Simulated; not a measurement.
Ba2CdBr6 and its competing phases

Computed with DFT PBE, scalar-relativistic, plane waves, PAW. All cells share a 420 eV cutoff and Γ-centred k meshes spaced at most about 0.3 Å⁻¹ (2π included). No spin polarisation.

The zero of energy is the elements' standard structures at the same level; no fitted shifts are applied. The references include crystalline Br.

Temperature and zero-point effects are left out. No dispersion correction is applied, so the spacing and binding between layers, chains or molecules are poorly described (CdBr2 R-3m). The reference form of Br is held partly by dispersion forces, which this level lacks.

The competitors are the elements and 8 reference phases of this chemical system (from databases or known types: Ba2Cd, Ba7Cd31, BaBr2, BaBr3, BaCd, BaCd11, BaCd2, CdBr2), relaxed at the same level; other known phases may be missing.

The candidate was reached from: ordered vacancies on the cation sites of perovskite.

```cif
data_structure
_symmetry_space_group_name_H-M 'P 1'
_symmetry_Int_Tables_number 1
_cell_length_a 7.4673
_cell_length_b 7.4673
_cell_length_c 7.4673
_cell_angle_alpha 60.000
_cell_angle_beta 60.000
_cell_angle_gamma 60.000
_cell_volume 294.43
loop_
_atom_site_label
_atom_site_type_symbol
_atom_site_fract_x
_atom_site_fract_y
_atom_site_fract_z
_atom_site_occupancy
Ba1 Ba 0.25000 0.25000 0.25000 1
Ba2 Ba 0.75000 0.75000 0.75000 1
Cd1 Cd 0.00000 0.00000 0.00000 1
Br1 Br 0.74255 0.25745 0.25745 1
Br2 Br 0.25745 0.74255 0.74255 1
Br3 Br 0.25745 0.74255 0.25745 1
Br4 Br 0.74255 0.25745 0.74255 1
Br5 Br 0.25745 0.25745 0.74255 1
Br6 Br 0.74255 0.74255 0.25745 1
```

Question: Into what would it decompose?

Answer: Its formation energy is -1.643 eV/atom. The lowest competing mixture at this composition is this:

| phase | space group | source | share of atoms | ΔE_f (eV/atom) |
| --- | --- | --- | --- | --- |
| BaBr2 | Pnma (No. 62) | COD | 0.6667 | -2.246 |
| CdBr2 | R-3m (No. 166) | Materials Project | 0.3333 | -0.887 |

The mixture lies at -1.793 eV/atom, and the candidate lies 150 meV/atom above it (149 meV/atom from unrounded values). The candidate matches no cell in the subsets of the Crystallography Open Database and the Materials Project at hand. It is metastable at best. Whether it is a true minimum wasn't tested by phonons.
